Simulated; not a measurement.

Input and command of a plane-wave DFT calculation:

```yaml
crystal:
  lattice:
    - [3.340821, 0.0, 0.0]
    - [-1.67041, 2.893236, 0.0]
    - [0.0, 0.0, 29.775662]
  atoms:
    - { symbol: V, position: [0.0, 0.0, 0.285468], spin: 0.68 }
    - { symbol: Se, position: [0.333333, 0.666667, 0.33845] }
    - { symbol: Se, position: [0.666667, 0.333333, 0.232486] }
  periodic: [true, true, false]
basis:
  ecutwfc: 420
kpoints:
  mp_grid: { grid: [18, 18, 1] }
hamiltonian:
  xc: pbe
scf:
  occupations: { method: gaussian, width: 0.1 }
output:
  forces: true
  stress: true
  eigenvalues: true
  populations: true
  write_density: true
  write_potential: true
  elf: true
  volumetric_format: npy
magnetization:
  spin_polarized: true
relax:
  adjacent_minimum: "off"
  f_tol: 0.01
  max_steps: 80
  cell: { stress_2d_tol: 0.02 }
```

```bash
dft run input.yaml --threads 1 --pin off --max-ram 3072MiB --backend cpu --events-out ev --progress --plain --runs-dir out
```

Processor: Intel(R) Xeon(R) Platinum 8488C (Sapphire Rapids), 1 thread, on a host shared with other jobs.

Problem. Estimate time, memory and problem size.

Solution. About 77 s, peak memory 0.89 GiB. It solves 28 bands at 37 k points (after reduction by symmetry) with about 5691 plane waves (on the last cell), in 18 SCF iterations over 2 ionic steps.
